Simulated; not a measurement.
BN:
```
BN
1.0
    2.59694     0.00000     0.00000
   -1.29847     2.24902     0.00000
    0.00000     0.00000     5.82378
B N
3 3
Cartesian
  1.29847   0.00000   2.91189
 -0.64924   1.12451   0.97063
  0.64924   1.12451   4.85315
  1.29847   0.00000   0.00000
 -0.64924   1.12451   3.88252
  0.64924   1.12451   1.94126
```

Relaxed with r²SCAN+D4.

Problem. Give charges and volumes of the independent atoms from Bader basins, plane-wave PAW r²SCAN+D4.

Solution. 

| atom | Bader charge (e) | Bader volume (Å³) |
|---|---|---|
| B1 | +2.19 | 1.7 |
| N4 | -2.19 | 9.6 |

Space group P6_222. The start of the workflow was typed in or built on a structure type; neither database checked (COD, Materials Project) lists it. It is not the phase usual at ambient conditions (space group No. 186, 194, 216). Symmetry was held in the r²SCAN+D4 relaxation; whether a distortion lowers the energy is not shown.

Potentials: the later of the program's two PAW sets.
